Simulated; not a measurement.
Input:

Input:
```yaml
crystal:
  lattice:
    - [-1.979125775, 1.979125775, 6.3135568365]
    - [1.979125775, -1.979125775, 6.3135568365]
    - [1.979125775, 1.979125775, -6.3135568365]
  atoms:
    - { symbol: La, position: [0.3551575037, 0.3551575037, 0.0] }
    - { symbol: La, position: [0.6448424963, 0.6448424963, 0.0] }
    - { symbol: W, position: [0.0, 0.0, 0.0] }
    - { symbol: N, position: [0.1632959303, 0.1632959303, 0.0] }
    - { symbol: N, position: [0.8367040697, 0.8367040697, 0.0] }
    - { symbol: N, position: [0.0, 0.5, 0.5] }
    - { symbol: N, position: [0.5, 0.0, 0.5] }
kpoints:
  mp_grid: { grid: [15, 15, 15] }
basis: { xc_grid: 2 }
hamiltonian:
  xc: pbesol
  pseudopotentials: { kind: paw }
scf:
  occupations: { method: gaussian, width: 0.05 }
relax:
  f_tol: 0.002
  max_steps: 60
  cell: { stress_tol: 0.015 }
output: { eigenvalues: true }
```

Output (shortened):

```
basis.fft_grid_basis auto: the FFT boxes are laid along the combinations [[1, 0, 1], [0, 1, 1], [0, 0, 1]] of the cell's own vectors, 3.958, 3.958 and 6.906 Å …
Pseudopotential: La, paw, valence charge 11
Pseudopotential: W, paw, valence charge 14
Pseudopotential: N, paw, valence charge 5
Functional definition: PBEsol
Crystal: 7 atoms, lattice volume = 98.919 Å³
Basis set: ecut = 420 eV, 1945 PW (Γ), FFT grids on a1+a3, a2+a3, a3, exchange–correlation on 54×54×96 points (8 copies of the dense FFT grid, shifted against one another)
Bands: 35, of which v1, the nominal top of the filled ones, is band 28 counted from 1 (27 counted from 0)
Symmetry: 16 space group operations
Space group: I4/mmm (ITA 139), of the structure as read, at distance tolerance 4.6e-5 Å
k-points: 288 of 3375
SCF 1 converged in 8 iterations: F = -24101.741065 eV  dr2 = 7.69e-8
relax step   1: F+E_penalty+E_count = -24101.74106454 eV  Δ(F+E_penalty+E_count) = +0.000e0 eV  max|allowed force component| = 4.669e-2 eV/Å  Δτ_max = 0.0000 Å  P = -0.007 GPa  Ω = 98.919 Å³  (8 SCF iters, dr2 threshold 1.00e-7 eV, accepted)
Crystal: 7 atoms, lattice volume = 98.730 Å³
SCF 2 converged in 8 iterations: F = -24101.738340 eV  dr2 = 1.27e-8
relax step   2: F+E_penalty+E_count = -24101.73834017 eV  Δ(F+E_penalty+E_count) = +2.724e-3 eV  max|allowed force component| = 2.228e-1 eV/Å  Δτ_max = 0.0158 Å  P = +0.322 GPa  Ω = 98.730 Å³  energy of the carried Pulay correction = +4.508e-4 eV  (8 SCF …
Crystal: 7 atoms, lattice volume = 98.906 Å³
the search or the solves at the SCF's close seem to have found levels that the self-consistency loop had missed (the run counts 2) …
SCF 3 converged in 11 iterations: F = -24101.741327 eV  dr2 = 1.05e-12
relax step   3: F+E_penalty+E_count = -24101.74132737 eV  Δ(F+E_penalty+E_count) = -2.628e-4 eV  max|allowed force component| = 1.046e-2 eV/Å  Δτ_max = 0.0032 Å  P = +0.012 GPa  Ω = 98.906 Å³  energy of the carried Pulay correction = +3.212e-5 eV  (11 SCF iters, accepted)
Crystal: 7 atoms, lattice volume = 98.906 Å³
SCF 4 converged in 6 iterations: F = -24101.741343 eV  dr2 = 4.66e-9
relax step   4: F+E_penalty+E_count = -24101.74134280 eV  Δ(F+E_penalty+E_count) = -1.543e-5 eV  max|allowed force component| = 1.084e-2 eV/Å  Δτ_max = 0.0007 Å  P = +0.030 GPa  Ω = 98.906 Å³  energy of the carried Pulay correction = +3.119e-5 eV  (6 SCF …
Crystal: 7 atoms, lattice volume = 98.916 Å³
SCF 5 converged in 5 iterations: F = -24101.741325 eV  dr2 = 3.19e-9
relax step   5: F+E_penalty+E_count = -24101.74132497 eV  Δ(F+E_penalty+E_count) = +1.783e-5 eV  max|allowed force component| = 8.027e-4 eV/Å  Δτ_max = 0.0004 Å  P = -0.002 GPa  Ω = 98.916 Å³  energy of the carried Pulay correction = +7.152e-6 eV  (5 SCF …
Crystal: 7 atoms, lattice volume = 98.916 Å³
SCF 6 converged in 6 iterations: F = -24101.741320 eV  dr2 = 3.21e-12
relax step   6: F+E_penalty+E_count = -24101.74132036 eV  Δ(F+E_penalty+E_count) = +4.612e-6 eV  max|allowed force component| = 7.236e-4 eV/Å  Δτ_max = 0.0000 Å  P = -0.002 GPa  Ω = 98.916 Å³  stress off target by 9.58e-3 GPa  SCF on the basis re-selected at …
SCF converged after 6 iterations
Free energy (F): -24101.741320 eV
Harris-Foulkes:  -24101.741320 eV  (|F-HF|=0.00e0)
Internal energy: -24101.739517 eV  (E = F + TS)
E sigma→0 (E₀):  -24101.740419 eV
Entropy (-TS):   -0.001803 eV (-0.258 meV/atom)
Fermi energy:    13.643589 eV
--- Per-component energies (eV) ---
  E_band       = -91.579242
  E_kinetic    = 1355.014907
  E_local      = -2466.147953  (includes V_loc(G=0)·N_el)
  E_nonlocal   = 379.583346
  E_hartree    = 906.513423
  E_xc         = -782.122324
  E_vxc        = -839.816774  (∫ρ·V_xc dr)
  E_paw        = -19582.915660  (= ΣΔE_a)
  E_vpaw       = -333.239891  (= ΣTr[D̂ρ^β])
  E_aug_tail   = 0.000278  (compensation charges beyond the density's cutoff)
  E_ewald      = -3912.338739
  E_core_change = 0.673206  (= ΣΔE_core)
  E_smearing   = -0.001803  (= −TS)
  E_closure    =  0.000000  (closes the sum)
  Σ components = -24101.741320   (vs F -24101.741320, Δ=0.00e0)
--- Forces (eV/Å), atoms counted from 1 ---
  atom   1  La     0.00000000     0.00000000    -0.00072361
  atom   2  La     0.00000000     0.00000000     0.00072361
  atom   3  W      0.00000000     0.00000000     0.00000000
  atom   4  N      0.00000000     0.00000000     0.00071282
  atom   5  N      0.00000000     0.00000000    -0.00071282
  atom   6  N      0.00000000     0.00000000     0.00000000
  atom   7  N      0.00000000     0.00000000     0.00000000
  max |Σ_I F_I| component: 3.04e-18 eV/Å
--- Stress (GPa, compression-positive) ---
        0.001287       0.000000       0.000000
        0.000000       0.001287       0.000000
        0.000000       0.000000      -0.009577
  P = ⅓ Tr σ = -0.0023 GPa (-0.023 kbar)
--- Band table (eV; the first three rows and the last of 288) ---
  k-point 0: bands = ["-60.8088", "-25.1556", "-25.1556", "-25.0274", "-17.5404", "-17.3573", "-3.2729", "-1.2240", "-1.1833", "-1.1833", "-1.0302", "-1.0302", "-0.5718", "-0.4221", "1.8411", "1.8862", "10.1930", "10.2686", "10.2686", "10.5419", "10.7337", …
  k-point 1: bands = ["-60.8088", "-25.1571", "-25.1569", "-25.0270", "-17.5332", "-17.3563", "-3.2171", "-1.4184", "-1.3546", "-1.2131", "-1.1525", "-1.0256", "-0.2673", "-0.2270", "1.8811", "1.9141", "9.8287", "10.2120", "10.2509", "10.4052", "10.4856", …
  k-point 2: bands = ["-60.8087", "-25.1611", "-25.1606", "-25.0261", "-17.5132", "-17.3536", "-3.0569", "-1.7643", "-1.6215", "-1.3664", "-1.2960", "-0.9142", "0.0418", "0.2316", "1.8582", "2.0879", "9.2797", "9.6363", "10.1110", "10.1557", "10.3937", …
  k-point 287: bands = ["-60.8088", "-25.1571", "-25.1555", "-25.0273", "-17.4689", "-17.4265", "-3.1117", "-1.8423", "-1.3401", "-1.2711", "-0.9582", "-0.9237", "-0.3588", "0.4565", "1.1460", "1.9666", "10.1518", "10.1545", "10.2794", "10.4867", "11.0691", …
--- Relaxed structure (5 steps of the walk, 4 accepted, 1 SCFs on fresh bases) ---
  F+E_penalty+E_count = -24101.74132036 eV   max|allowed force component| = 7.236e-4 eV/Å   (the final SCF, on the basis selected at the relaxed cell)
  cell:  # Å, volume = 98.9163 Å³
    - [-1.9801746004759155, 1.9801746004759155, 6.306679359290611]
    - [1.9801746004759155, -1.9801746004759155, 6.306679359290611]
    - [1.9801746004759155, 1.9801746004759155, -6.306679359290611]
  atoms:
    - { symbol: La, position: [0.3554260065149098, 0.3554260065149098, 0.0] }
    - { symbol: La, position: [0.6445739934850901, 0.6445739934850901, 0.0] }
    - { symbol: W, position: [0.0, 0.0, 0.0] }
    - { symbol: N, position: [0.16333653376165244, 0.16333653376165244, 0.0] }
    - { symbol: N, position: [0.8366634662383473, 0.8366634662383473, 0.0] }
    - { symbol: N, position: [0.0, 0.5, 0.5] }
    - { symbol: N, position: [0.5, 0.0, 0.5] }
```

Cost: around 10 core-minutes (rough) on shared cores.

The start of the workflow was typed in or built on a structure type; neither database checked (COD, Materials Project) lists it. Its standing as an ambient phase is unchecked. The PBEsol relaxation kept the symmetry of its start; whether a distortion lowers the energy is not shown. No spin polarisation was allowed. Scalar-relativistic: spin–orbit coupling is off unless named, which matters more the heavier the elements.

Potentials: the later of the program's two PAW sets.

The program is a plane-wave DFT code.
